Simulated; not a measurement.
Given:

ZnF2:
```xyz
6
Lattice="4.7405 0.0000 0.0000 0.0000 4.7405 0.0000 0.0000 0.0000 3.1422" Properties=species:S:1:pos:R:3 pbc="T T T"
Zn     2.3703     2.3703     1.5711
Zn     0.0000     0.0000     0.0000
F      3.2990     3.2990     0.0000
F      1.4415     1.4415     0.0000
F      3.8118     0.9288     1.5711
F      0.9288     3.8118     1.5711
```

This is the HSE06-relaxed structure.

**Question.** All from HSE06 (plane waves, PAW), unless another level is named. Estimate the smallest direct gap on the standard path.

**Answer.** 6.15 eV.

**Question.** What about the band gap?

**Answer.** 6.10 eV (indirect).

**Question.** Give the conduction-band minimum.

**Answer.** at Γ.

**Question.** Next, the valence-band maximum?

**Answer.** at R.

Space group P4_2/mnm (rutile). The cell was relaxed with HSE06 under the symmetry of its start. The hybrid was solved on a coarse mesh, the path and, where they were found, the r²SCAN edge points; its band edges are the extreme levels among these.

Potentials: the later of the program's two PAW sets.
